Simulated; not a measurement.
Input:

CsCl:
```xyz
2
Lattice="0.0000 3.5385 3.5385 3.5385 0.0000 3.5385 3.5385 3.5385 0.0000" Properties=species:S:1:pos:R:3 pbc="T T T"
Cs     0.0000     0.0000     0.0000
Cl     3.5385     3.5385     3.5385
```

This is the PBE-relaxed structure.

Problem. All from plane-wave PAW PBE, unless another level is named. Estimate the bulk modulus (Birch–Murnaghan fit).

Solution. 12.2 GPa.

Problem. And the zero-point energy?

Solution. 13.3 meV/atom.

Space group Fm-3m (rock salt). The workflow started from a Materials Project entry (that database holds measured and hypothetical structures alike); the Crystallography Open Database files this formula in space group No. 225, but the cells were not matched. It is not the phase usual at ambient conditions (space group No. 221). The PBE relaxation kept the symmetry of its start; phonons on a q-mesh show no instability. Spin–orbit coupling is left out wherever it is not named.

Potentials: the later of the program's two PAW sets.
